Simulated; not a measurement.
An input:

Input:
```yaml
crystal:
  lattice:
    - [0.0, 1.9382486379, 1.9382486379]
    - [1.9382486379, 0.0, 1.9382486379]
    - [1.9382486379, 1.9382486379, 0.0]
  atoms:
    - { symbol: Pd, position: [0.0, 0.0, 0.0] }
kpoints:
  mp_grid: { grid: [18, 18, 18] }
basis: { xc_grid: 2 }
hamiltonian:
  xc: pbesol
  pseudopotentials: { paw: { folder: ./paw }, kind: paw }
scf:
  occupations: { method: gaussian, width: 0.1 }
relax:
  f_tol: 0.01
  max_steps: 60
  cell: { stress_tol: 0.015 }
output: { eigenvalues: true }
```

How many symmetry operations and irreducible k-points will the run report?

48 operations, 195 of 5832 k-points.

With a cutoff of 420 eV, how many plane waves at Γ?

283.

It took around 8 core-seconds (rough) on shared server cores.

Space group Fm-3m (fcc (Cu type)). The cell was relaxed with PBEsol under the symmetry of its start. The run is not spin-polarised.

Potentials: the earlier of the program's two PAW sets. The files were generated under PBE; for other functionals the program regenerates the frozen cores, and for LDA and PBEsol the local potential too.

The program is a plane-wave DFT code.
